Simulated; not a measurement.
Method: DFT PBE, scalar-relativistic, plane waves, PAW. Settings: cutoff 420 eV, Γ-centred meshes spaced at most about 0.3 Å⁻¹, and about 0.25 Å⁻¹ or finer for metals (2π included), Gaussian smearing. No spin polarisation.

These are static total energies at zero pressure.

Question: Which of these relaxed structures of SiGe2N is the lowest in energy?
A.

```
CELL_PARAMETERS angstrom
4.81811 0.00000 0.00000
0.00000 4.81811 0.00000
0.00000 0.00000 2.63009
ATOMIC_POSITIONS crystal
Si 0.00000 0.00000 0.00000
Ge 0.50000 0.00000 0.00000
Ge 0.00000 0.50000 0.00000
N 0.50000 0.50000 0.50000
```

B.

```
CELL_PARAMETERS angstrom
5.13274 0.00000 0.00000
0.00000 3.52145 0.00000
-1.01964 0.00000 7.91824
ATOMIC_POSITIONS crystal
Si 0.43692 0.50000 0.77815
Si 0.51719 0.50000 0.25604
Ge 0.76810 0.00000 0.78184
Ge 0.80829 0.00000 0.23786
Ge 0.18525 0.50000 0.01159
Ge 0.24468 0.50000 0.48345
N 0.97061 0.00000 0.02526
N 0.06896 0.00000 0.42581
```

C.

```
CELL_PARAMETERS angstrom
3.10843 0.00000 0.00000
-1.55421 2.69198 0.00000
0.00000 0.00000 8.75435
ATOMIC_POSITIONS crystal
Si 0.00000 0.00000 0.50000
Ge 0.00000 0.00000 0.19750
Ge 0.00000 0.00000 0.80250
N 0.00000 0.00000 0.00000
```

D.

```
CELL_PARAMETERS angstrom
2.99823 0.00000 0.00000
-1.49911 2.59654 0.00000
0.00000 0.00000 7.51606
ATOMIC_POSITIONS crystal
Si 0.00000 0.00000 0.00000
Ge 0.66667 0.33333 0.68755
Ge 0.66667 0.33333 0.31245
N 0.33333 0.66667 0.50000
```

Answer: B. The next of these, D, lies 285 meV/atom higher. Forms: B Pm; D P-6m2; C P6/mmm; A P4/mmm. Counting Ge or Si atoms around N (for each partner element, those within 1.25 times its shortest distance or 1.15 times the sum of covalent radii, where it is the nearest in units of that sum or under 1.3; the shortest distance is added where it exceeds 1.18 times the sum of covalent radii; a slash parts the counts of unlike sites): B has N 3/4; D has N 6; C has N 2; A has N 8 from 2.7 Å. A holds Ge–Ge chains (shortest 2.63 Å) (bonds between like non-metal atoms; other contacts aren't counted). Origin: A, C and D, invented; B, invented, then shaken at random and relaxed again. Even the lowest of the cells shown lies +0.37 eV/atom against the elements.

No dispersion correction is applied, so the spacing and binding between layers, chains or molecules are poorly described (P6/mmm), and this can change margins and order among such cells. In P-6m2, P6/mmm, P4/mmm an odd number of electrons in the primitive cell allows no gap without spin; a larger cell or a magnetic state could open one. Cells relaxed within their symmetry can be saddle points. Some structure types and database cells were kept out of the candidates from the start, so a known form may be missing.
